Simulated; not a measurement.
A decomposition energy, worked out: InBiO

The calculation used an electronic-structure code, DFT PBE, scalar-relativistic, plane waves, PAW. All cells share a 420 eV cutoff and Γ-centred k meshes spaced at most about 0.3 Å⁻¹ (about 0.25 or finer for metals, 2π included). No spin polarisation.

Energies over the elements count from the elements' standard structures at the same level (O₂ as a molecule), with no fitted energy shifts.

Temperature and zero-point effects are left out. No dispersion correction is applied, so the spacing and binding between layers, chains or molecules are poorly described (InBiO P-6m2). Spin–orbit coupling, which can matter for Bi, is left out.

A trial structure of InBiO (reached from: CaCuSi type (P-6m2); relaxed: space group P-6m2 (No. 187), a = 3.617 Å, c = 6.104 Å) has a formation energy of -0.456 eV/atom. At its composition the lowest mixture among the elements and 17 reference phases computed alike (others may be missing) consists of these:

```csv
phase,source,ΔE_f (eV/atom)
Bi (solid),element,-0.002
InBi (P4/nmm),Materials Project,-0.006
In2O3 (Ia-3),Materials Project,-1.556
```

The lowest database cell of Bi (-0.002) lies slightly below the reference, hence the non-zero entry.

Task: Write the balanced decomposition and find its energy per atom, per formula unit and per mole of formula units.

Result: Balancing In, Bi and O gives 3 InBiO → 2 Bi + InBi + In2O3. The left side holds 9 atoms, and the products take 2/9 (Bi), 2/9 (InBi) and 5/9 (In2O3) of them. The mixture therefore lies at 2/9 × (-0.002) + 2/9 × (-0.006) + 5/9 × (-1.556) = -0.866 eV/atom. The reaction energy is -0.866 − (-0.456) = -0.410 eV/atom. Times 3 atoms that is -1.230 eV per InBiO, and times 96.485 it is -119 kJ per mole of InBiO. Decomposition is downhill, so the trial structure is unstable against this mixture.
